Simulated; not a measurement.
C6H:
```yaml
crystal:
  lattice:
    - [2.52704, 0.00000, 0.00000]
    - [-1.26352, 2.18848, 0.00000]
    - [0.00000, 0.00000, 52.00000]
  atoms:
    - { symbol: C, position: [0.00000, 0.00000, 0.39633] }
    - { symbol: C, position: [0.33333, 0.66667, 0.40571] }
    - { symbol: C, position: [0.33333, 0.66667, 0.43558] }
    - { symbol: C, position: [0.66667, 0.33333, 0.44547] }
    - { symbol: C, position: [0.66667, 0.33333, 0.47522] }
    - { symbol: C, position: [0.00000, 0.00000, 0.48513] }
    - { symbol: C, position: [0.00000, 0.00000, 0.51487] }
    - { symbol: C, position: [0.33333, 0.66667, 0.52478] }
    - { symbol: C, position: [0.33333, 0.66667, 0.55453] }
    - { symbol: C, position: [0.66667, 0.33333, 0.56442] }
    - { symbol: C, position: [0.66667, 0.33333, 0.59429] }
    - { symbol: C, position: [0.00000, 0.00000, 0.60367] }
    - { symbol: H, position: [0.00000, 0.00000, 0.37500] }
    - { symbol: H, position: [0.00000, 0.00000, 0.62500] }
```
Free-standing layer in the xy plane with vacuum along z and no interaction between images.

In-plane strain on the PBE-relaxed layer, atoms relaxed; the unnamed program at the PBE level (PAW). Band edges on the k-mesh, from the upper vacuum level. Strained cells keep their symmetry and size, so buckling under compression is not allowed; words on stability below refer to the unstrained layer.

```
strain x / y (%)  ΔE (meV/atom)  tension xx (N/m)  tension yy (N/m)  thickness (Å)  VBM (eV)  CBM (eV)
----------------  -------------  ----------------  ----------------  -------------  --------  --------
-4 / -4                    67.0            -74.30            -74.30          13.06     -3.19     -0.95
-2 / -2                     [?]               [?]               [?]            [?]       [?]       [?]
-1 / 0                      1.8            -14.70             -1.18          13.01     -3.46     -0.84
0 / 0                       0.0             -0.01             -0.01          13.00     -3.53     -0.83
1 / 0                       [?]               [?]               [?]            [?]       [?]       [?]
2 / 2                      14.4             27.93             27.93          12.97     -3.65     -0.79
4 / 4                      54.8             50.76             50.76          12.95     -3.72     -0.75
```

**Question.** Some entries are withheld; supply them.

**Answer.** 
- 1 / 0, ΔE (meV/atom): 1.7
- 1 / 0, tension xx (N/m): 13.76
- 1 / 0, tension yy (N/m): 1.10
- 1 / 0, thickness (Å): 12.99
- 1 / 0, VBM (eV): -3.53
- 1 / 0, CBM (eV): -0.82
- -2 / -2, ΔE (meV/atom): 15.9
- -2 / -2, tension xx (N/m): -33.80
- -2 / -2, tension yy (N/m): -33.80
- -2 / -2, thickness (Å): 13.03
- -2 / -2, VBM (eV): -3.38
- -2 / -2, CBM (eV): -0.89

Space group P-3m1 (diamond (111) sheet of 6 bilayers). The layer was typed in or built on a layer type; whether it exists free-standing was not checked. The cell was relaxed with PBE under the symmetry of its start; its stability against distortions is not shown here.

Potentials: the later of the program's two PAW sets.

Edges and masses are those of Kohn–Sham bands, whose gap is no quasiparticle gap.
